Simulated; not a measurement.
PtSe₂, one structure, two calculations

Cell: a structure deposited in the COD, ions relaxed with PBE at fixed cell.

```cif
data_structure
_symmetry_space_group_name_H-M 'P 1'
_symmetry_Int_Tables_number 1
_cell_length_a 3.7278
_cell_length_b 3.7278
_cell_length_c 5.0313
_cell_angle_alpha 90.000
_cell_angle_beta 90.000
_cell_angle_gamma 120.000
_cell_volume 60.55
loop_
_atom_site_label
_atom_site_type_symbol
_atom_site_fract_x
_atom_site_fract_y
_atom_site_fract_z
_atom_site_occupancy
Pt1 Pt 0.00000 0.00000 0.00000 1
Se2 Se 0.33333 0.66667 0.26021 1
Se3 Se 0.66667 0.33333 0.73979 1
```

Atoms are numbered from 1 in the order listed; like atoms form one site, named after its first atom.

First run. The numbers come from a DFT calculation (PBE, plane waves and PAW, scalar-relativistic, 420 eV cutoff, Γ-centred 14×14×9 k-points, Fermi–Dirac smearing 0.05 eV).

| site | atom | V_zz (10²¹ V/m²) | η |
| --- | --- | --- | --- |
| Pt | 1 | 8.76 | 0.00 |
| Se | 2 | -2.94 | 0.00 |

Second run. The same atoms and settings, except that the functional is r2SCAN and the cutoff is 500 eV.

(1) What does the second run give?

Answers

(1) 

```json
{"site": "Pt", "atom": "1", "V_zz": "8.47", "η": "0.00", "change of V_zz": "-0.29"}
{"site": "Se", "atom": "2", "V_zz": "-4.57", "η": "0.00", "change of V_zz": "-1.63"}
```

The largest change of V_zz is on Se, from -2.94 to -4.57. In per cent, |V_zz| changes by -3 on Pt, +55 on Se (all sites that start above 2).

With no gap above 0.1 eV, as in a metal, the gradients can converge slowly in k. Spin–orbit coupling is left out, which by the program's warning shifts gradients at and beside heavy atoms such as Pt by some per cent, and by up to a factor of two.
For the first run: At this cell the principal stresses reach 5 GPa in size with PBE, which can matter for small gradients.
For the second run: With these PAW files V_zz is typically within 2 to 3 % of all-electron values, but misses above 10 % occur on Pt. Semilocal functionals make gaps too small and can close them, so the real compound need not be a metal.

Run times: of two timed runs behind this (inputs of 3 atoms), the shorter took 27 s of wall time and the longer 36 s, on one thread of Intel Xeon Platinum 8488C (Sapphire Rapids). Launch command: `dft run input.yaml --threads 1 --pin off --max-ram 3072MiB --backend cpu --events-out ev --progress --plain --runs-dir out`. The hosts were shared with other jobs. The program was a development build.
